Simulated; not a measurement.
VI2:
```xyz
3
Lattice="4.0954 0.0000 0.0000 -2.0477 3.5467 0.0000 0.0000 0.0000 6.7965" Properties=species:S:1:pos:R:3 pbc="T T T"
V      0.0000     0.0000     0.0000
I      2.0477     1.1822     5.2027
I      0.0000     2.3645     1.5938
```
The run started spin-polarised and ended in ferromagnetic order.

Relaxed with r²SCAN+D4.

Problem. Map the electron localisation function on the plane through (0.000, 0.000, 0.000) spanned by u = [0, 0, 1] and v = [1, -1, 0] in lattice vectors, from the unnamed program at the r²SCAN+D4 level (PAW).

Solution. x is the fraction of u, y of v (the angle between them is 90°; rows are the nearest grid lines); atoms in the plane: V at (0.00, 0.00), I at (0.77, 0.67), I at (0.23, 0.33).
```
|88997421100000000000000000112479988|
|99874211100000000000000011111125789|
|88752111100000000000012233332101368|
|23211111000000000002567888998741012|
|11111110000000000015789988899985211|
|21000000000000000158998877667788852|
|31000000000000000379998764445678863|
|52000000000000001589987522522467775|
|52000000000000001589987522932467775|
|31000011110000000279988754335677863|
|21001233443321000158998776666778752|
|11246788888886410003789888778886421|
|12468887788898730001468888888764211|
|25787766667789985100012334433210012|
|36877653345788997200000001111000013|
|57776423922578998510000000000000025|
|57776422522578998510000000000000025|
|36887654446789997300000000000000013|
|25888776677889985100000000000000012|
|11258999888998751000000000001111111|
|21014789988876520000000000011111232|
|86310123333221000000000000111125788|
|98752111111000000000000000111247899|
|88997421100000000000000000112479988|
```
Scale: ten equal steps from 0.003 (start of '0') to 0.844 (end of '9'), in the order '0123456789'; x runs from 0.000 to 1.00, y from 0.000 (bottom) to 1.00 (top).

The density is the valence pseudo-density with augmentation charge, so density and ELF within about 1 Å of a nucleus are not all-electron values.

Space group P-3m1 (CdI2 type). The workflow started from a Materials Project entry (that database holds measured and hypothetical structures alike); the Crystallography Open Database copy checked does not list it. Its standing as an ambient phase is unchecked. Symmetry was held in the r²SCAN+D4 relaxation; its stability against distortions is not shown here. Spin order of the final state: ferromagnetic, chosen from 5 collinear starts compared on coarse meshes (ties went to the first, and starts can fall back to one state), not a proven ground state. Other orbital occupations within this spin state were not tried. No Hubbard U is applied. Scalar-relativistic: spin–orbit coupling is off unless named, which matters more the heavier the elements.

Potentials: the later of the program's two PAW sets.
